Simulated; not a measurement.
Relaxed-ion elastic tensor of ZnCu in space group Fd-3m (No. 227; Cu on 8b, Zn on 8a) in GPa (Voigt order), DFT-PBEsol with PAW potentials; density 8.68 g/cm³, 12.33 Å³ per atom.

|  | 1 | 2 | 3 | 4 | 5 | 6 |
|---|---|---|---|---|---|---|
| 1 | 136 | 136 | 136 | 0.0 | 0.0 | 0.0 |
| 2 | 136 | 136 | 136 | 0.0 | 0.0 | 0.0 |
| 3 | 136 | 136 | 136 | 0.0 | 0.0 | 0.0 |
| 4 | 0.0 | 0.0 | 0.0 | 99.1 | 0.0 | 0.0 |
| 5 | 0.0 | 0.0 | 0.0 | 0.0 | 99.1 | 0.0 |
| 6 | 0.0 | 0.0 | 0.0 | 0.0 | 0.0 | 99.1 |

Is the crystal mechanically stable?

On the edge, within the error: the smallest eigenvalue of C is 0.2 GPa.

Work out the Voigt and Reuss bounds. Is their mean of use?

K_V = 136, K_R = 136; G_V = 59.5, G_R = 0.3 GPa. The bounds lie so far apart that a Hill average or a Debye temperature from it would say little.

The start of the workflow was typed in or built on a structure type; neither database checked (COD, Materials Project) lists it. It is not the phase usual at ambient conditions (space group No. 221). The cell was relaxed with PBEsol under the symmetry of its start; of distortions, only those at the zone centre were tested. The run is not spin-polarised. As this level gives no gap, shear constants depend on the k-mesh and smearing (Fermi–Dirac, 0.1 eV here).

Potentials: the earlier of the program's two PAW sets. The files were generated under PBE; for other functionals the program regenerates the frozen cores, and for LDA and PBEsol the local potential too.
